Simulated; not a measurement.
Ge (diamond), relaxed with LDA (plane waves, PAW): a = b = c = 5.621 Å, α = β = γ = 90.00°.

```
Item                  Result
--------------------  ------
B₀ by P(V) fit (GPa)    71.7
```

### Question
The same phase is relaxed and computed with PBE+D3(BJ) in the same code. What are the cell and these values now?

### Answer
a = 5.7002 Å, b = 5.7002 Å, c = 5.7002 Å, α = 90.00°, β = 90.00°, γ = 90.00°.

B₀ by P(V) fit (GPa): 62.3

All cells were relaxed under the symmetry of their starts (and spin orders); stability against distortions was not tested throughout. Spin–orbit coupling is left out wherever it is not named.

Potentials: the earlier of the program's two PAW sets. The files were generated under PBE; for other functionals the program regenerates the frozen cores, and for LDA and PBEsol the local potential too.

The program is a plane-wave DFT code.
